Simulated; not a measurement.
According to PBEsol in a plane-wave PAW code, BaO2 in the MoSi2 or CaC2 type structure (I4/mmm) relaxes to a = 3.774 Å, c = 6.755 Å. Against the elements it lies at -1.94 eV/atom, with no fitted shifts.

The Kohn–Sham gap is 2.06 eV (direct). The valence maximum lies at M and the conduction minimum at M. The screened hybrid HSE06 puts the gap at 3.78 eV. Gap from PBEsol with spin–orbit coupling: 2.05 eV. Electrons at the band edge weigh 0.43, 0.43, 1.5 mₑ (principal values).

The bulk modulus is 78.5 GPa. The relaxed-ion elastic constants in GPa are C11 = 138, C12 = 71.1, C13 = 37.6, C33 = 147, C44 = 31.1, C66 = 52.2. The elastic constants imply a Debye temperature near 344 K. Perturbation theory gives ε∞ = 3.59 (xx = yy), 3.85 (zz). Born charges are Ba +2.92, O -1.46 e. Bader charges are Ba +1.55, O -0.77 e.

The workflow started from a Materials Project entry (that database holds measured and hypothetical structures alike); the Crystallography Open Database files this formula in space group No. 139, but the cells were not matched. Its standing as an ambient phase is unchecked. The cell was relaxed with PBEsol under the symmetry of its start; its stability against distortions is not shown here. The references are the lowest solids computed at this level, not always the standard phases (solids in place of the gases). Scalar-relativistic: spin–orbit coupling is off unless named, which matters more the heavier the elements.

Potentials: the later of the program's two PAW sets.
